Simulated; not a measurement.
**GaN: a form to analyse**

```cif
data_Ga3N3
_chemical_formula_sum 'Ga3 N3'
_space_group_name_H-M_alt 'P6422'
_space_group_IT_number 181
_space_group_name_Hall 'P 64 2 (0 0 2)'
_cell_length_a 3.13669
_cell_length_b 3.13669
_cell_length_c 7.39584
_cell_angle_alpha 90.000
_cell_angle_beta 90.000
_cell_angle_gamma 120.000
loop_
_atom_site_label
_atom_site_type_symbol
_atom_site_symmetry_multiplicity
_atom_site_Wyckoff_symbol
_atom_site_fract_x
_atom_site_fract_y
_atom_site_fract_z
_atom_site_occupancy
Ga1 Ga 3 d 0.50000 0.00000 0.50000 1
N1 N 3 c 0.50000 0.00000 0.00000 1
```

### Question
With the formal charges Ga +3, N -3, give the electrostatic site potentials and the Ewald energy per formula unit.

### Answer
Ewald energy -106.36 eV per GaN (-10262 kJ/mol). Potentials: Ga (3d) -35.45 V, N (3c) 35.45 V (zero of potential: the cell average). This is the point-charge term alone, without repulsion, polarisation or covalency.

Relaxed structure: PBE+D3(BJ), not spin-polarised. The cell is a decorated prototype, which may or may not be a known phase. By spglib and pymatgen, symprec 0.01 Å.
